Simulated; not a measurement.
According to the unnamed program at the r²SCAN level (PAW), MgSe in the wurtzite structure (P6_3mc) relaxes to a = 4.223 Å, c = 6.816 Å. Mg has 4 nearest neighbours from 2.57 Å (tetrahedral); Se has 4 nearest neighbours from 2.57 Å (tetrahedral). Its formation energy from the elements is -1.47 eV/atom, with no fitted shifts.

The Kohn–Sham gap is 3.35 eV (direct). The valence maximum lies at Γ and the conduction minimum at Γ.

The first step of the workflow began from a Materials Project structure, measured or hypothetical; the Crystallography Open Database copy checked does not list it. COD files the formula under space group No. 225. Its standing as an ambient phase is unchecked. The cell was relaxed with r²SCAN under the symmetry of its start; its stability against distortions is not shown here. The references are the lowest solids computed at this level, not always the standard phases. Spin–orbit coupling is left out wherever it is not named.

Potentials: the earlier of the program's two PAW sets. The files were generated under PBE; for other functionals the program regenerates the frozen cores, and for LDA and PBEsol the local potential too.
